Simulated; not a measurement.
Li: stiffness from a series of strains

```xyz
3
Lattice="1.5505 0.8952 7.5883 -1.5505 0.8952 7.5883 0.0000 -1.7904 7.5883" Properties=species:S:1:pos:R:3 pbc="T T T"
Li    0.0000    0.0000    0.0000
Li    0.0000    0.0000    5.0538
Li    0.0000    0.0000   17.7111
```

Atom numbers follow the list: Li1, Li2, Li3.

The conventional cell has a = 3.101 Å, b = 3.101 Å, c = 22.765 Å, α = 90.00°, β = 90.00°, γ = 120.00°. Around Li (atom 1) lie 12 Li at 3.10 Å. Li (atom 2) has 12 Li at 3.09 to 3.10 Å as nearest neighbours.

The cell is a measured one (Crystallography Open Database entry 9017802); the temperature and pressure of the measurement aren't taken into account, and nothing was relaxed.

Method: DFT, LDA, all-electron LAPW, scalar-relativistic.

Settings: a Γ-centred 12×12×12 k mesh, Fermi–Dirac smearing of 0.08 eV, basis error target 1 meV/atom, no spin polarisation.

The strain is applied along the Cartesian axes of the cell as listed (γ is the engineering shear, twice εxy = εyz = εzx). Fractional coordinates are held (clamped ions).

σ is the change of stress from the unstrained cell, whose pressure is -1.31 GPa (positive in compression); in σ tension is positive, so slopes are stress–strain coefficients at that pressure. In a metal the k mesh adds noise.

Only quantities that a quadratic follows smoothly over the whole series are listed; rougher ones are left out.

```tsv
γ	σxy (GPa)	σyz (GPa)
-0.0200	-0.19	-0.09
0.0000	0.00	0.00
0.0100	0.10	0.05
0.0200	0.20	0.09
```

Question: Fit the series and read off the stiffness at zero strain.

Answer: Least-squares fits y = p0 + p1 x + p2 x² to the rows give σxy (GPa): p1 = 9.76, p2 = 11; σyz (GPa): p1 = 4.54, p2 = -4.5.

Question: One run, at γ = -0.0100, is withheld. Predict its row.

Answer: The fits give -0.10, -0.04; the run gave -0.10, -0.05.

Cost: 5 timed runs behind this (inputs of 3 atoms) needed 7.1 to 17 s of wall time each (median 16 s), on one thread of Arm Neoverse V2 or Intel Xeon 6975P-C (Granite Rapids). Launch command: `dft run input.yaml --threads 1 --pin off --max-ram 4096MiB --backend cpu --events-out ev --progress --plain --runs-dir out`. The hosts were shared, and the program was a development build.
